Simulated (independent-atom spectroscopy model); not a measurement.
**X-ray reflectivity of Zr / SiO₂**

Simulated: specular X-ray reflectivity by Parratt recursion with Névot-Croce roughness and Henke factors; no beam divergence or background; θ is the grazing angle of incidence, not 2θ. Photon energy 10000 eV; layers from the top.

```tsv
layer	density (g/cm³)	thickness (nm)	roughness of its top (nm)
Zr	6.13	2.5	0.6
SiO₂	2.2	substrate	0.28
```

```tsv
θ (°)	log₁₀ R
0.1	-0.02
0.15	-0.03
0.2	-0.65
0.25	-1.04
0.3	-1.29
0.35	-1.50
0.4	-1.67
0.45	-1.83
0.5	-1.98
0.55	-2.13
0.6	-2.27
0.65	-2.41
0.7	-2.55
0.75	-2.70
0.8	-2.85
0.85	-3.00
0.9	-3.16
0.95	-3.33
1	-3.50
1.05	-3.69
1.1	-3.90
1.15	-4.12
1.2	-4.36
1.25	-4.64
1.3	-4.96
1.35	-5.32
1.4	-5.68
1.45	-5.81
1.5	-5.68
1.55	-5.51
1.6	-5.38
1.65	-5.30
1.7	-5.26
1.75	-5.24
1.8	-5.24
1.85	-5.25
1.9	-5.28
1.95	-5.33
2	-5.38
2.05	-5.44
```

The reflectivity stays below one half from 0.2° on. Away from its ends the grid shows 1 minimum deeper than 0.02 in log₁₀ R, and log₁₀ R is -5.4 at 2.05°.
